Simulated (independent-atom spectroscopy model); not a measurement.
## Electron backscattering and penetration of Li₆NiOF₆

Material: Li₆NiOF₆, density 3.14 g/cm³ (from a DFT-relaxed cell). Monte Carlo simulation with 6000 electron tracks, free-atom Dirac elastic cross sections and the Joy-Luo stopping power; no straggling, secondaries or channelling.

Beam tilt 0° from the normal.

| beam (keV) | backscatter coefficient | mean exit energy / beam energy | depth holding 99 % of tracks (nm) | median deposition depth (nm) | radius holding 90 % of exits (nm) |
| --- | --- | --- | --- | --- | --- |
| 7 | 0.13 | 0.60 | 470 | 180 | 290 |
| 10 | 0.13 | 0.61 | 860 | 330 | 530 |
| 20 | 0.13 | 0.61 | 2900 | 1100 | 1700 |

Run: 0.57 s of CPU time on 1 thread of Intel(R) Xeon(R) Processor @ 2.60GHz (shared host), peak memory 0.87 GiB.
